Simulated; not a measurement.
# Trial inputs on CuI

The reference input for the program (plane-wave DFT with PAW):

```yaml
crystal:
  lattice:
    - [0.0, 2.862089, 2.862089]
    - [2.862089, 0.0, 2.862089]
    - [2.862089, 2.862089, 0.0]
  atoms:
    - { symbol: Cu, position: [0.0, 0.0, 0.0], spin: 1.0 }
    - { symbol: I, position: [0.5, 0.5, 0.5] }
basis:
  ecutwfc: 420
kpoints:
  mp_grid: { grid: [4, 4, 4] }
hamiltonian:
  xc: pbe
scf:
  occupations: { method: gaussian, width: 0.1 }
  lower_state_search: "off"
output:
  forces: true
  stress: true
  eigenvalues: true
  populations: true
magnetization:
  spin_polarized: true
```

Command:

```bash
dft run input.yaml --threads 1 --pin off --max-ram 1331MiB --backend cpu --events-out ev --progress --plain --runs-dir out
```

The run converges in 15 SCF iterations on 8 irreducible k-points: pressure 0.54 GPa, no gap, cell moment 0.00 μB. It warns that the starting moments were lost.

The inputs are trials, many of them unsound on purpose. Their numbers show the effect of the settings and aren't properties of the material. Each trial's input is given as a difference from the reference's; energies are extrapolated to zero smearing where there is one, and pressure is positive in compression. Charged cells sit in a uniform background, and their pressures hang on that convention.

Trial 1:

```diff
 crystal:
   atoms:
-    - { symbol: Cu, position: [0.0, 0.0, 0.0], spin: 1.0 }
+    - { symbol: Cu, position: [0.0, 0.0, 0.0] }
 scf:
-  lower_state_search: "off"
 output:
-  populations: true
+relax:
+  adjacent_minimum: "off"
+  f_tol: 0.09
+  max_steps: 30
+  cell: { fix: [shape] }
-magnetization:
-  spin_polarized: true
```

The relaxation ends after 4 steps and 23 SCF iterations, 0.44 meV per atom in free energy under its start, at 23.72 Å³/atom: energy 0.42 meV per atom below the reference, pressure -0.01 GPa, no gap.

Trial 2:

```diff
 crystal:
   atoms:
-    - { symbol: Cu, position: [0.0, 0.0, 0.0], spin: 1.0 }
+    - { symbol: Cu, position: [0.0, 0.0, 0.0] }
-basis:
-  ecutwfc: 420
+basis: {}
 hamiltonian:
+  pseudopotentials: { kind: nc }
 scf:
-  occupations: { method: gaussian, width: 0.1 }
-  lower_state_search: "off"
+  occupations: { method: fermi_dirac, width: "300 K" }
+  max_iter: 80
+  convergence: { dr2_threshold: "1e-11 eV" }
 output:
-  populations: true
-magnetization:
-  spin_polarized: true
```

The run converges in 10 SCF iterations on 8 irreducible k-points: at 1252 eV, the cutoff that these potentials take when none is typed, pressure 0.51 GPa, no gap, on another set of potentials (valence electrons Cu 19, I 7; in the reference Cu 19, I 17).

Trial 3:

```diff
 crystal:
   atoms:
-    - { symbol: Cu, position: [0.0, 0.0, 0.0], spin: 1.0 }
+    - { symbol: Cu, position: [0.0, 0.0, 0.0] }
 basis:
-  ecutwfc: 420
+  ecutwfc: 500
+  precision: f64
 kpoints:
-  mp_grid: { grid: [4, 4, 4] }
+  mp_grid: { grid: [1, 1, 1] }
 hamiltonian:
-  xc: pbe
+  xc: r2scan
 scf:
-  lower_state_search: "off"
 output:
-  populations: true
-magnetization:
-  spin_polarized: true
```

The run converges in 8 SCF iterations on 1 irreducible k-point: pressure 31.00 GPa, gap on the sampled k-points 2.79 eV (the reference is a metal, so it comes from the sampling or the changed settings).

Trial 4 (strained):

```diff
 crystal:
   lattice:
-    - [0.0, 2.862089, 2.862089]
-    - [2.862089, 0.0, 2.862089]
-    - [2.862089, 2.862089, 0.0]
+    - [-0.0324172363, 2.8904226793, 2.8624257273]
+    - [2.8445442676, 0.0102463384, 2.8197621527]
+    - [2.8649972457, 2.8682120828, -0.0102066398]
   atoms:
-    - { symbol: Cu, position: [0.0, 0.0, 0.0], spin: 1.0 }
+    - { symbol: Cu, position: [0.0, 0.0, 0.0] }
 basis:
-  ecutwfc: 420
+  ecutwfc: 210
 hamiltonian:
-  xc: pbe
+  xc: lda
+  dispersion: d3bj
 scf:
-  lower_state_search: "off"
+  max_iter: 20
 output:
-  populations: true
-magnetization:
-  spin_polarized: true
```

The run converges in 9 SCF iterations on 36 irreducible k-points: pressure -7.16 GPa (unreliable at so low a cutoff), gap on the sampled k-points 0.38 eV (the reference is a metal, so it comes from the sampling or the changed settings). It warns that the cutoff lies under the recommended one, 420 eV for these potentials; that the dispersion damping is borrowed from another functional.

Trial 5:

```diff
 crystal:
   atoms:
-    - { symbol: Cu, position: [0.0, 0.0, 0.0], spin: 1.0 }
+    - { symbol: Cu, position: [0.0, 0.0, 0.0] }
 kpoints:
-  mp_grid: { grid: [4, 4, 4] }
+  mp_grid: { grid: [1, 1, 1], shift: [0, 0, 0.5] }
 scf:
-  lower_state_search: "off"
 output:
-  populations: true
-magnetization:
-  spin_polarized: true
```

The run converges in 8 SCF iterations on 1 irreducible k-point: energy 1.47 eV per atom above the reference, pressure 23.81 GPa, gap on the sampled k-points 2.37 eV (the reference is a metal, so it comes from the sampling or the changed settings).

Trial 6:

```diff
 crystal:
   lattice:
-    - [0.0, 2.862089, 2.862089]
-    - [2.862089, 0.0, 2.862089]
-    - [2.862089, 2.862089, 0.0]
+    - [-0.0396863754, 2.8434492375, 2.6136504792]
+    - [2.734438399, -0.1502952319, 2.7242593357]
+    - [2.6686855969, 2.8883052919, -0.0845424298]
   atoms:
-    - { symbol: Cu, position: [0.0, 0.0, 0.0], spin: 1.0 }
+    - { symbol: Cu, position: [0.0, 0.0, 0.0] }
 basis:
-  ecutwfc: 420
+  ecutwfc: high
 hamiltonian:
+  hubbard: { sites: [{ species: Cu, l: d, u_eff: 4.9 }] }
 scf:
-  occupations: { method: gaussian, width: 0.1 }
-  lower_state_search: "off"
+  occupations: { method: methfessel_paxton, width: 0.045 }
+  max_iter: 53
 output:
-  populations: true
-magnetization:
-  spin_polarized: true
```

The program refuses the input:

```text
Error: YAML parse error: error: line 10 column 12: expected `<number> [<unit>]`, got `high`
```

Next try, with these keys changed back:

```diff
 basis:
-  ecutwfc: high
+  ecutwfc: 420
```

The run converges in 10 SCF iterations on 36 irreducible k-points: pressure 7.26 GPa, no gap. It warns that the count of filled bands differs between k-points. Under a U the state reached may not be the lowest.

Trial 7:

```diff
 crystal:
   atoms:
-    - { symbol: Cu, position: [0.0, 0.0, 0.0], spin: 1.0 }
+    - { symbol: Cu, position: [0.0, 0.0, 0.0] }
+total_charge: -2
 basis:
-  ecutwfc: 420
+  ecutwfc: "8 Ha"
 hamiltonian:
+  dispersion: true
 scf:
-  lower_state_search: "off"
+  max_iter: 81
 output:
-  populations: true
-magnetization:
-  spin_polarized: true
```

The program refuses the input:

```text
Error: YAML parse error: error: line 16 column 15: hamiltonian.dispersion: expected `none`, `rvv10`, `d3bj`, `d3bjatm`, `d4` or a map `{method: …, s8: …, a1: …, a2_bohr: …}` (numbers without units, a2 in bohr) or `{method: …, functional: …}`, got a boolean
```

Next try, with these keys changed back:

```diff
 hamiltonian:
-  dispersion: true
```

The run converges in 13 SCF iterations on 8 irreducible k-points: pressure 10.32 GPa (with the neutralising background of the charged cell) (unreliable at so low a cutoff), gap on the sampled k-points 0.82 eV (the reference is a metal, so it comes from the sampling or the changed settings). It warns that the cutoff lies under the recommended one, 420 eV for these potentials.

Trial 8 (origin moved):

```diff
 crystal:
   atoms:
-    - { symbol: Cu, position: [0.0, 0.0, 0.0], spin: 1.0 }
-    - { symbol: I, position: [0.5, 0.5, 0.5] }
+    - { symbol: Cu, position: [0.219, 0.021, 0.402] }
+    - { symbol: I, position: [0.719, 0.521, 0.902] }
 basis:
-  ecutwfc: 420
+  ecutwfc: "16 Ry"
 scf:
-  lower_state_search: "off"
+  algorithm: direct_min
+  max_iter: 95
 output:
-  populations: true
-magnetization:
-  spin_polarized: true
```

The run converges in 6 SCF iterations on 8 irreducible k-points: energy 5.70 eV per atom above the reference, pressure 0.64 GPa (unreliable at so low a cutoff), gap on the sampled k-points 0.38 eV (the reference is a metal, so it comes from the sampling or the changed settings). It warns that the cutoff lies under the recommended one, 420 eV for these potentials.

Trial 9:

```diff
 crystal:
   atoms:
-    - { symbol: Cu, position: [0.0, 0.0, 0.0], spin: 1.0 }
+    - { symbol: Cu, position: [0.0, 0.0, 0.0] }
+total_charge: 0.1
 basis:
-  ecutwfc: 420
+  ecutwfc: 530
 kpoints:
-  mp_grid: { grid: [4, 4, 4] }
+  mp_grid: { grid: [4, 1, 1] }
 hamiltonian:
-  xc: pbe
+  xc: lda
 scf:
-  lower_state_search: "off"
 output:
-  populations: true
+  dos: { method: smearing }
+accuracy: medium
-magnetization:
-  spin_polarized: true
```

The run converges in 10 SCF iterations on 3 irreducible k-points: pressure 18.83 GPa (with the neutralising background of the charged cell), no gap. It warns that the mesh lowers the symmetry.

Trial 10 (Cartesian positions):

```diff
 crystal:
   atoms:
-    - { symbol: Cu, position: [0.0, 0.0, 0.0], spin: 1.0 }
-    - { symbol: I, position: [0.5, 0.5, 0.5] }
+    - { symbol: Cu, position: [0.0, 0.0, 0.0] }
+    - { symbol: I, position: [2.8621, 2.8621, 2.8621] }
 scf:
-  lower_state_search: "off"
+  max_iter: 70
 output:
-  populations: true
+  dos: {}
-magnetization:
-  spin_polarized: true
```

The run converges in 9 SCF iterations on 13 irreducible k-points: energy 16.34 eV per atom above the reference, pressure 242 GPa, largest force 152.173 eV/Å, gap on the sampled k-points 1.78 eV (the reference is a metal, so it comes from the sampling or the changed settings).

Trial 11:

```diff
 crystal:
   atoms:
-    - { symbol: Cu, position: [0.0, 0.0, 0.0], spin: 1.0 }
+    - { symbol: Cu, position: [0.0, 0.0, 0.0] }
+total_charge: 0.25
 scf:
-  occupations: { method: gaussian, width: 0.1 }
-  lower_state_search: "off"
+  occupations: { method: cold, width: "0.02 Ry" }
 output:
-  populations: true
-magnetization:
-  spin_polarized: true
```

The run converges in 9 SCF iterations on 8 irreducible k-points: pressure -1.01 GPa (with the neutralising background of the charged cell), no gap.

Trial 12:

```diff
 crystal:
   atoms:
-    - { symbol: Cu, position: [0.0, 0.0, 0.0], spin: 1.0 }
+    - { symbol: Cu, position: [0.0, 0.0, 0.0] }
 scf:
-  occupations: { method: gaussian, width: 0.1 }
-  lower_state_search: "off"
+  occupations: { method: fermi_dirac, width: 0.077 }
+  convergence: { dr2_threshold: "1e-5 eV" }
 output:
-  populations: true
-magnetization:
-  spin_polarized: true
```

The run converges in 6 SCF iterations on 8 irreducible k-points: energy 1.34 meV per atom below the reference, pressure 0.57 GPa, no gap. It warns that the SCF threshold is loose for the forces; that the SCF threshold is loose for the stress.

Wall times with 2 atoms in the input, where recorded: LDA single point, 1.3 s; PBE single point (8 runs), 0.86 to 2.9 s each; r2SCAN single point, 2 s; LDA+D3(BJ) single point, 2.8 s; PBE+U single point, 3.2 s; PBE cell relaxation, 3.8 s. They ran on one thread (processor not recorded). Each time covers all that its run computed. The program was a development build.
